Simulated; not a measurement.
GaInTe3:
```yaml
crystal:
  lattice:
    - [4.23122, 0.00000, 0.00000]
    - [-2.11561, 3.66434, 0.00000]
    - [0.00000, 0.00000, 40.00000]
  atoms:
    - { symbol: Te, position: [0.66667, 0.33333, 0.41186] }
    - { symbol: Ga, position: [0.00000, 0.00000, 0.44139] }
    - { symbol: Te, position: [0.00000, 0.00000, 0.50493] }
    - { symbol: In, position: [0.33333, 0.66667, 0.55062] }
    - { symbol: Te, position: [0.66667, 0.33333, 0.58814] }
```
Free-standing layer in the xy plane with vacuum along z and no interaction between images.

Relaxed with r²SCAN+D4.

**Question.** All from r²SCAN+D4 (plane waves, PAW), unless another level is named. Give the band gap.

**Answer.** 0.52 eV (indirect).

**Question.** Predict the hole effective mass, in the valley on the Γ–M line that runs along y, 26 % of the way from Γ.

**Answer.** 0.20 along x, 1.4 along y (mₑ).

**Question.** What about the gap with spin–orbit coupling?

**Answer.** 0.36 eV.

**Question.** Give the electron effective mass, in the valley at Γ.

**Answer.** 0.13 mₑ.

Space group P3m1 (polar In2Se3 (zinc-blende-like, planes Te-Ga-Te-In-Te)-type). The layer was typed in or built on a layer type; whether it exists free-standing was not checked. The r²SCAN+D4 relaxation kept the symmetry of its start; whether a distortion lowers the energy is not shown. Spin–orbit coupling is left out wherever it is not named.

Potentials: the later of the program's two PAW sets.
